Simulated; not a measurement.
The relaxed structure here is a generated cell of AlP: the first start was made by placing the elements on the sites of a structure type, and the end was not matched to a known phase here, so it may be hypothetical. Known forms of AlP include space group No. 216.

A relaxed structure of AlP. The numbers are results of PBEsol (plane waves to 420 eV, PAW, scalar-relativistic), not measurements.

```cif
data_Al2P2
_chemical_formula_sum 'Al2 P2'
_space_group_name_H-M_alt 'P 1'
_space_group_IT_number 1
_cell_length_a 3.08027
_cell_length_b 4.91507
_cell_length_c 4.76641
_cell_angle_alpha 90.000
_cell_angle_beta 90.000
_cell_angle_gamma 90.000
loop_
_space_group_symop_operation_xyz
  'x, y, z'
loop_
_atom_site_label
_atom_site_type_symbol
_atom_site_fract_x
_atom_site_fract_y
_atom_site_fract_z
_atom_site_occupancy
Al1 Al 0.75000 0.50000 0.26384 1
Al2 Al 0.25000 0.50000 0.73616 1
P1 P 0.75000 0.00000 0.16087 1
P2 P 0.25000 0.00000 0.83913 1
```

Q: Determine the symmetry and give the standard cell with its independent sites.

A: Space group Pmma (No. 51); a = 3.080 Å, b = 4.915 Å, c = 4.766 Å, α = β = γ = 90.00°

```json
[
 {"atom": "Al", "site": "2f", "symmetry": "mm2", "x": "0.2500", "y": "0.5000", "z": "0.7362"},
 {"atom": "P", "site": "2e", "symmetry": "mm2", "x": "0.7500", "y": "0.0000", "z": "0.1609"}
]
```

Q: Give the shortest distances between elements (the closest pairs, up to four, under 3.6 Å).

A: P–P 2.17 Å; Al–P 2.51 Å; Al–Al 2.73 Å.

- Volume per atom: 18.04 Å³
- Band gap: zero (metallic)
- Density of states at the Fermi level: about 0.18 states/eV/atom (0.05 eV Fermi–Dirac broadening, 15×10×10 k-mesh)

No spin polarisation in the result.

The run could not lose the symmetry of its start: the end is stationary, and may be a saddle point rather than a minimum.

It was reached from a disturbed copy of a Cmmm (No. 65) cell, against which it lies -0.18 eV/atom.
